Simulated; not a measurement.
## Guessed and relaxed cells of MoRu

A trial structure of MoRu was built thus: close-packed layers stacked ABCB (P6_3/mmc, No. 194) (elements of the layers in order: Ru Mo Ru Mo). The dimensions are guesses.

start:

Space group P6_3/mmc (No. 194). a = 2.714 Å, b = 2.714 Å, c = 9.143 Å, α = 90.00°, β = 90.00°, γ = 120.00°
```tsv
atom	site	symmetry	x	y	z
Mo	2a	-3m.	0.0000	0.0000	0.0000
Ru	2c	-6m2	0.6667	0.3333	0.7500
```

Method: DFT PBE, scalar-relativistic, plane waves, PAW. Cutoff 420 eV, Gaussian smearing, Γ-centred meshes. Cell and atoms relax first on a coarse mesh and then on a finer one. In between, the cell is made exact in the group found at 0.06 Å. In metals the finer mesh still leaves noise of several meV/atom or more. The steps can't lower the symmetry of their start. No spin polarisation in the relaxation; trial moments died out in a coarse test.

end:

Space group P6_3/mmc (No. 194). a = 2.769 Å, b = 2.769 Å, c = 8.903 Å, α = 90.00°, β = 90.00°, γ = 120.00°
```json
{"atom": "Mo", "site": "2a", "symmetry": "-3m.", "x": "0.0000", "y": "0.0000", "z": "0.0000"}
{"atom": "Ru", "site": "2c", "symmetry": "-6m2", "x": "0.6667", "y": "0.3333", "z": "0.7500"}
```

The symmetry stays P6_3/mmc (No. 194). The volume per atom grows by 1.4 %, from 14.6 to 14.8 Å³. The shortest distance goes from 2.71 Å (Mo–Mo and Ru–Ru) to 2.74 Å (Mo–Ru).

```yaml
Volume_per_atom: 14.78 Å³
Density: 11.07 g/cm³
Formation_energy: +0.10 eV/atom
Gap_on_the_18×18×6_mesh_of_the_4-atom_cell: 0 eV (a metal)
```

Energies over the elements count from the elements' standard structures at the same level, with no fitted energy shifts. A positive value: parting into the elements would lower its energy.

The last run used Gaussian smearing of 0.10 eV. A structure relaxed within its symmetry needn't be a true minimum. In all, the 3 runs took 99 s on 1 thread of Arm Neoverse V2 (shared host).
